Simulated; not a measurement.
## How much do the gradients of Mg₇TiH₁₆ depend on the method?

Cell: a Materials Project structure (computed, not necessarily an observed phase), taken as it stands.

Space group Fm-3m (No. 225); a = 9.4177 Å.

```
site  Wyckoff  site symmetry       x       y       z
 Mg1       4b           m-3m  0.5000  0.5000  0.5000
 Mg2      24d           m.mm  0.2500  0.2500  0.0000
  Ti       4a           m-3m  0.0000  0.0000  0.0000
  H9      32f            .3m  0.6194  0.6194  0.8806
 H17      32f            .3m  0.3722  0.3722  0.6278
```

One atom of each set is listed; the run and its k-mesh use a cell of 24 atoms with edges of 6.66, 6.66, 6.66 Å.

First run. The numbers come from a DFT calculation (PBE, plane waves and PAW, scalar-relativistic, collinear spin, 420 eV cutoff, Γ-centred 6×6×6 k-points, Fermi–Dirac smearing 0.05 eV). Start moments as typed (μB): 2 on each Ti, none on the rest.

| site | V_zz (10²¹ V/m²) | η | m (μB) |
| --- | --- | --- | --- |
| Mg2 | 0.21 | 0.63 | 0.00 |
| Ti | 0.00 | – | 0.71 |
| H9 | 0.26 | 0.00 | 0.00 |
| H17 | -0.044 | 0.00 | 0.00 |

Second run. The same atoms and settings, except that the functional is r2SCAN and the cutoff is 500 eV.

**Question.** What does the second run give?

**Answer.** 

```json
{"site": "Mg2", "V_zz": "0.20", "η": "0.84", "change of V_zz": "-0.01", "m (μB)": "0.00"}
{"site": "Ti", "V_zz": "0.00", "η": "–", "change of V_zz": "0.00", "m (μB)": "0.83"}
{"site": "H9", "V_zz": "0.27", "η": "0.00", "change of V_zz": "+0.01", "m (μB)": "0.01"}
{"site": "H17", "V_zz": "-0.047", "η": "0.00", "change of V_zz": "0.00", "m (μB)": "0.00"}
```

No V_zz moves by more than 0.02. Where |V_zz| stays above 0.1, η moves most on Mg2, from 0.63 to 0.84. Other sites without a gradient aren't listed. The absolute magnetisation of the cell goes from 1.8 to 2.0 μB.

The run finds no gap above 0.1 eV (a metal, or nearly one), so the gradients can move by 10 % or more with the k-mesh.
For the first run: The magnetic order is the one that the run reached from its start moments, not necessarily the measured one (the real compound may not order at all).
For the second run: The program didn't check the stability of this electronic state in full, so a lower one may lie near. The magnetic order is the one that the run reached from its start moments, not necessarily the measured one.

Of two timed runs behind this (inputs of 24 atoms), the shorter took 60 s of wall time and the longer 2.1 min, on one thread of Arm Neoverse V2. Launch command: `dft run input.yaml --threads 1 --pin off --max-ram 2560MiB --backend cpu --events-out ev --progress --plain --runs-dir out`. The hosts were shared, so the times are rough. The program was a development build.
